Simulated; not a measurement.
Starting cell, Bi (A7 type, space group R-3m):

```xyz
2
Lattice="2.2666 1.3086 3.8846 -2.2666 1.3086 3.8846 0.0000 -2.6173 3.8846" Properties=species:S:1:pos:R:3 pbc="T T T"
Bi     0.0000     0.0000     2.7641
Bi     0.0000     0.0000     8.8896
```

In each cell atom 1 (Bi, nearest neighbour Bi at 3.091 Å; its periodic images, 4.5 Å or more away, move with it) moves by s·(-0.733, 0.423, -0.532) (towards the nearest neighbour), the rest being held.

Method: PBE-D3(BJ) (plane waves to 420 eV, PAW, scalar-relativistic). k mesh 10×10×10 (Γ-centred), Fermi-Dirac smearing 0.05 eV. The energy includes the smearing's −TS. With partly filled bands, energies and forces of such displacements shift with the k mesh and the smearing. Bi was relaxed with its symmetry unable to fall. Spin-orbit coupling is left out, though Bi is heavy. The zero of ΔE is the undisplaced structure. The last digit holds for this mesh only.

```json
[
 {"s (Å)": "-0.620", "ΔE (meV/cell)": "208.1"},
 {"s (Å)": "-0.496", "ΔE (meV/cell)": "withheld"},
 {"s (Å)": "-0.372", "ΔE (meV/cell)": "33.2"},
 {"s (Å)": "-0.248", "ΔE (meV/cell)": "20.6"},
 {"s (Å)": "-0.124", "ΔE (meV/cell)": "11.2"},
 {"s (Å)": "0.000", "ΔE (meV/cell)": "0.0"},
 {"s (Å)": "0.124", "ΔE (meV/cell)": "23.3"},
 {"s (Å)": "0.248", "ΔE (meV/cell)": "122.0"},
 {"s (Å)": "0.372", "ΔE (meV/cell)": "339.3"},
 {"s (Å)": "0.496", "ΔE (meV/cell)": "737.9"},
 {"s (Å)": "0.620", "ΔE (meV/cell)": "1406.9"}
]
```

Q: Fit a polynomial form (powers 2, 3, 4) to the given rows and predict ΔE at s = -0.496.

A: Least squares on the 10 given rows: ΔE = (975.9)·s² + (2548)·s³ + (2934)·s⁴, in meV/cell with s in Å; root-mean-square residual 12.28 meV/cell. At -0.496 the fit gives 106.7 meV/cell; the calculation gives 84.0 meV/cell, so the interpolation is off by 22.7 (+27.0 %). The quadratic term alone would give 240.1 meV/cell.

(A displaced cell: forces are minus the slopes of the energy, force constants its curvatures, and phonons follow from these.)
